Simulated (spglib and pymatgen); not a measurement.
Rb2Te: one structure

Data:

```
CELL_PARAMETERS angstrom
      0.00000     4.28111     4.28111
      4.28111     0.00000     4.28111
      4.28111     4.28111     0.00000
ATOMIC_POSITIONS crystal
  Rb 0.25000 0.25000 0.25000
  Rb 0.75000 0.75000 0.75000
  Te 0.00000 0.00000 0.00000
```

Q: Find the space group, the conventional cell and the occupied Wyckoff positions.

A: Cubic, point group m-3m, Pearson symbol cF12, anti-fluorite structure; the primitive cell holds 3 atoms. Sites, in one of the equivalent choices of origin:

Space group Fm-3m (No. 225); a = 8.5622 Å, b = 8.5622 Å, c = 8.5622 Å, α = 90.00°, β = 90.00°, γ = 90.00°

```tsv
atom	site	symmetry	x	y	z
Rb	8c	-43m	0.2500	0.2500	0.2500
Te	4a	m-3m	0.0000	0.0000	0.0000
```

Structure: Materials Project mp-441, relaxed with DFT. (spglib and pymatgen; tolerance 0.01 Å.)
